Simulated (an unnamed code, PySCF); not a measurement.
A molecule has these computed properties:

| Item | Value |
|---|---|
| orbital gap (PBE/def2-TZVPD, PySCF; gas phase, geometry B3LYP-D3(BJ)/def2-TZVP) | 3.26 eV |
| mean static polarisability (PBE/def2-TZVPD, PySCF; gas phase, geometry B3LYP-D3(BJ)/def2-TZVP) | 85.9 bohr³ |
| vertical ionisation energy (to the doublet) (CCSD(T)/CBS(def2-TZVPPD,def2-QZVPPD), the unnamed code; geometry B3LYP-D3(BJ)/def2-TZVP (unnamed code). Frozen core, no spin-orbit coupling) | 8.86 eV |
| dipole moment (PBE0/def2-TZVPD, PySCF; gas phase, geometry B3LYP-D3(BJ)/def2-TZVP) | 4.78 D |
| orbital gap (M06-2X/def2-TZVPD, PySCF; gas phase, geometry B3LYP-D3(BJ)/def2-TZVP) | 6.42 eV |
| mean static polarisability (PBE0/def2-TZVPD, PySCF; gas phase, geometry B3LYP-D3(BJ)/def2-TZVP) | 83.0 bohr³ |
| highest occupied level (M06-2X/def2-TZVPD, PySCF; gas phase, geometry B3LYP-D3(BJ)/def2-TZVP) | -7.78 eV |
| orbital gap (PBE0/def2-TZVPD, PySCF; gas phase, geometry B3LYP-D3(BJ)/def2-TZVP) | 4.89 eV |
| atomisation energy De (CCSD(T)/CBS(def2-TZVPPD,def2-QZVPPD), the unnamed code; geometry B3LYP-D3(BJ)/def2-TZVP (unnamed code). Frozen core, no spin-orbit coupling) | 345.7 kJ/mol |

Question: Identify it.
A) I2Sn (SMILES [I][Sn][I])
B) CdI+ (SMILES [Cd+][I])
C) I2Sb+ (SMILES [I][Sb+][I])
D) ITl (SMILES [I][Tl])

Answer: D, ITl (SMILES [I][Tl]). The others differ: CdI+ (SMILES [Cd+][I]) has highest occupied level -13.90 eV (M06-2X/def2-TZVPD, PySCF) and orbital gap 2.78 eV (PBE0/def2-TZVPD, PySCF; gas phase, geometry r2SCAN-D4/def2-TZVP); I2Sn (SMILES [I][Sn][I]) has mean static polarisability 129 bohr³ (PBE/def2-TZVPD, PySCF; gas phase, geometry B3LYP-D3(BJ)/def2-SVP) and orbital gap 2.33 eV (PBE/def2-TZVPD, PySCF; gas phase, geometry B3LYP-D3(BJ)/def2-SVP); I2Sb+ (SMILES [I][Sb+][I]) has orbital gap 1.61 eV (PBE/def2-TZVPD, PySCF; gas phase, geometry PBE0-D3(BJ)/def2-SVP) and highest occupied level -13.77 eV (M06-2X/def2-TZVPD, PySCF; gas phase, geometry PBE0-D3(BJ)/def2-SVP).

The unnamed code is an electronic-structure program.
